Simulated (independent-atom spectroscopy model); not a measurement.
## TlInP₂S₆: electron backscattering and penetration

Material: TlInP₂S₆, density 3.4 g/cm³ (from a DFT-relaxed cell). Monte Carlo simulation with 6000 electron tracks, free-atom Dirac elastic cross sections and the Joy-Luo stopping power; no straggling, secondaries or channelling.

Beam tilt 60° from the normal.

| beam (keV) | backscatter coefficient | mean exit energy / beam energy | depth holding 99 % of tracks (nm) | median deposition depth (nm) | radius holding 90 % of exits (nm) |
| --- | --- | --- | --- | --- | --- |
| 5 | 0.51 | 0.76 | 270 | 65 | 170 |
| 7 | 0.51 | 0.77 | 450 | 110 | 290 |
| 25 | 0.53 | 0.80 | 3600 | 940 | 2200 |

Run: 1.1 s of CPU time on 1 thread of Intel(R) Xeon(R) Processor @ 2.60GHz (shared host), peak memory 0.87 GiB.
